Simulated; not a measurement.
A run. Input:

Input:
```yaml
crystal:
  lattice:
    - [4.2416719435, 0.0, 0.0]
    - [-2.1208359718, 3.7105006643, 0.0]
    - [0.0, 0.0, 35.0]
  periodic: [true, true, false]
  atoms:
    - { symbol: Ge, position: [0.3333333333, 0.6666666667, 0.4916374097] }
    - { symbol: Ge, position: [0.6666666667, 0.3333333333, 0.5083625903] }
    - { symbol: F, position: [0.3333333333, 0.6666666667, 0.4410271238] }
    - { symbol: F, position: [0.6666666667, 0.3333333333, 0.5589728762] }
kpoints:
  mp_grid: { grid: [18, 18, 1] }
basis: { xc_grid: 2 }
hamiltonian:
  xc: pbe
  pseudopotentials: { kind: paw }
scf:
  occupations: { method: gaussian, width: 0.05 }
relax:
  f_tol: 0.005
  max_steps: 150
output:
  eigenvalues: true
  stress: true
  write_potential: true
  volumetric_format: []
```

Output (shortened):

```
WARN output.stress: scf.convergence.dr2_threshold = 2.5e-8 eV (the default of a walk held to its f_tol) is looser than the 4e-10 eV advised for a printed …
Pseudopotential: Ge, paw, valence charge 14
Pseudopotential: F, paw, valence charge 7
Functional definition: PBE
Crystal: 4 atoms, lattice volume = 550.855 Å³
Basis set: ecut = 420 eV, 10727 PW (Γ), exchange–correlation on 60×60×480 points (8 copies of the dense FFT grid, shifted against one another)
Bands: 26, of which v1, the nominal top of the filled ones, is band 21 counted from 1 (20 counted from 0)
Symmetry: 4 space group operations
Space group: C2/m (ITA 12), of the structure as read, at distance tolerance 8.2e-5 Å
k-points: 91 of 324
SCF 1 converged in 8 iterations: F = -10206.604651 eV  dr2 = 8.02e-11
relax step   1: F+E_penalty+E_count = -10206.60465110 eV  Δ(F+E_penalty+E_count) = +0.000e0 eV  max|allowed force component| = 7.421e-2 eV/Å  Δτ_max = 0.0000 Å  (8 SCF iters, dr2 threshold 6.25e-7 eV, accepted)
Crystal: 4 atoms, lattice volume = 550.855 Å³
SCF 2 converged in 5 iterations: F = -10206.604965 eV  dr2 = 6.25e-8
relax step   2: F+E_penalty+E_count = -10206.60496490 eV  Δ(F+E_penalty+E_count) = -3.138e-4 eV  max|allowed force component| = 1.687e-2 eV/Å  Δτ_max = 0.0078 Å  (5 SCF iters, dr2 threshold 3.44e-7 eV, accepted)
Crystal: 4 atoms, lattice volume = 550.855 Å³
SCF 3 converged in 6 iterations: F = -10206.604930 eV  dr2 = 7.07e-9
relax step   3: F+E_penalty+E_count = -10206.60492994 eV  Δ(F+E_penalty+E_count) = +3.497e-5 eV  max|allowed force component| = 2.116e-2 eV/Å  Δτ_max = 0.0175 Å  (6 SCF iters, rejected (line search))
Crystal: 4 atoms, lattice volume = 550.855 Å³
SCF 4 converged in 6 iterations: F = -10206.604965 eV  dr2 = 8.53e-9
relax step   4: F+E_penalty+E_count = -10206.60496493 eV  Δ(F+E_penalty+E_count) = -2.956e-8 eV  max|allowed force component| = 1.696e-2 eV/Å  Δτ_max = 0.0000 Å  (6 SCF iters, accepted)
Crystal: 4 atoms, lattice volume = 550.855 Å³
SCF 5 converged in 6 iterations: F = -10206.604928 eV  dr2 = 6.20e-9
relax step   5: F+E_penalty+E_count = -10206.60492796 eV  Δ(F+E_penalty+E_count) = +3.697e-5 eV  max|allowed force component| = 2.121e-2 eV/Å  Δτ_max = 0.0176 Å  (6 SCF iters, rejected (line search))
Crystal: 4 atoms, lattice volume = 550.855 Å³
SCF 6 converged in 6 iterations: F = -10206.605094 eV  dr2 = 1.39e-9
relax step   6: F+E_penalty+E_count = -10206.60509428 eV  Δ(F+E_penalty+E_count) = -1.293e-4 eV  max|allowed force component| = 8.480e-3 eV/Å  Δτ_max = 0.0068 Å  (6 SCF iters, accepted)
Crystal: 4 atoms, lattice volume = 550.855 Å³
SCF 7 converged in 4 iterations: F = -10206.605102 eV  dr2 = 1.07e-8
  Residual-converged pass: ⟨swp⟩=1.1  Hψ=2753  notcnv=0  max |occ|·‖R‖ = 7.1e-9 eV (tolerance 1.0e-8 eV)  dr2=1.07e-8  dr2_onsite=8.38e-10  max |Δocc| = 1.1e-13
relax step   7: F+E_penalty+E_count = -10206.60510180 eV  Δ(F+E_penalty+E_count) = -7.519e-6 eV  max|allowed force component| = 9.156e-5 eV/Å  Δτ_max = 0.0011 Å  (4 SCF iters, accepted)
WARN: The output density's exchange-correlation potential varies sharply where the density is thin …
SCF converged after 4 iterations
Stability not checked: this state was not tested for a lower state beside it, because too few of the mixer's solves of this state at the end of the SCF gave a …
Free energy (F): -10206.605102 eV
Harris-Foulkes:  -10206.605102 eV  (|F-HF|=2.49e-8)
Internal energy: -10206.604881 eV  (E = F + TS)
E sigma→0 (E₀):  -10206.604991 eV
Entropy (-TS):   -0.000221 eV (-0.055 meV/atom)
Fermi energy:    -7.042241 eV
--- Per-component energies (eV) ---
  E_band       = -960.868027
  E_kinetic    = 631.407020
  E_local      = -80798.821964  (includes V_loc(G=0)·N_el)
  E_nonlocal   = 983.998638
  E_hartree    = 39654.812475
  E_xc         = -308.194739
  E_vxc        = -330.267388  (∫ρ·V_xc dr)
  E_paw        = -4440.249482  (= ΣΔE_a)
  E_vpaw       = -756.822322  (= ΣTr[D̂ρ^β])
  E_aug_tail   = 0.004770  (compensation charges beyond the density's cutoff)
  E_ewald      = 34070.438400
  E_smearing   = -0.000221  (= −TS)
  E_closure    =  0.000000  (closes the sum)
  Σ components = -10206.605102   (vs F -10206.605102, Δ=0.00e0)
--- Forces (eV/Å), atoms counted from 1 ---
  atom   1  Ge     0.00000000     0.00000057    -0.00009156
  atom   2  Ge     0.00000000    -0.00000057     0.00009156
  atom   3  F      0.00000000     0.00004730    -0.00008369
  atom   4  F      0.00000000    -0.00004730     0.00008369
  max |Σ_I F_I| component: 0.00e0 eV/Å
--- 2D stress c σ (N/m, compression-positive) ---
        0.305236       0.000000       0.000000
        0.000000       0.070045       0.000000
        0.000000       0.000000       0.000000
  P = ½ c Tr σ = 0.1876 N/m
--- Band table (eV; the first three rows and the last of 91) ---
  k-point 0: bands = ["-32.0128", "-31.9561", "-31.5458", "-31.5412", "-31.5151", "-31.5147", "-31.3980", "-31.3951", "-31.3774", "-31.3720", "-29.6642", "-29.6121", "-17.5688", "-13.4639", "-11.5882", "-11.1308", "-11.1189", "-10.8937", "-10.8915", …
  k-point 1: bands = ["-32.0125", "-31.9566", "-31.5476", "-31.5418", "-31.5135", "-31.5126", "-31.4004", "-31.3986", "-31.3754", "-31.3692", "-29.6634", "-29.6121", "-17.5436", "-13.4768", "-11.5954", "-11.1547", "-11.1258", "-10.8914", "-10.8904", …
  k-point 2: bands = ["-32.0116", "-31.9581", "-31.5519", "-31.5428", "-31.5098", "-31.5070", "-31.4066", "-31.4055", "-31.3720", "-31.3629", "-29.6610", "-29.6119", "-17.4685", "-13.5186", "-11.6167", "-11.2250", "-11.1455", "-10.8913", "-10.8813", …
  k-point 90: bands = ["-31.9967", "-31.9785", "-31.5870", "-31.5045", "-31.4852", "-31.4721", "-31.4483", "-31.4341", "-31.4053", "-31.3156", "-29.6317", "-29.6150", "-16.1650", "-14.6794", "-11.8710", "-11.7959", "-11.5368", "-10.9678", "-10.7048", …
--- Relaxed structure (7 steps of the walk, 5 accepted, 0 SCFs on fresh bases) ---
  F+E_penalty+E_count = -10206.60510180 eV   max|allowed force component| = 9.156e-5 eV/Å
  cell:  # Å, volume = 550.8554 Å³
    - [4.2416719435, 2.8578730332835678e-11, 0.0]
    - [-2.120835971775, 3.7105006642857106, 0.0]
    - [0.0, 0.0, 35.0]
  atoms:
    - { symbol: Ge, position: [0.33394996548717654, 0.6678999309743533, 0.4915433781845396] }
    - { symbol: Ge, position: [0.6660500345128234, 0.3321000690256468, 0.5084566218154604] }
    - { symbol: F, position: [0.3342596609708215, 0.6685193219416432, 0.4409433004802487] }
    - { symbol: F, position: [0.6657403390291783, 0.3314806780583568, 0.5590566995197511] }
```

Cost: roughly 9 core-minutes on shared cores.

This run is a variant of the relaxed cell: strain -1 % along x, +0 % along y, atoms relaxed.

The layer was typed in or built on a layer type; whether it exists free-standing was not checked. The strained cell keeps its size and symmetry.

Potentials: the later of the program's two PAW sets.

The program is a plane-wave DFT code.
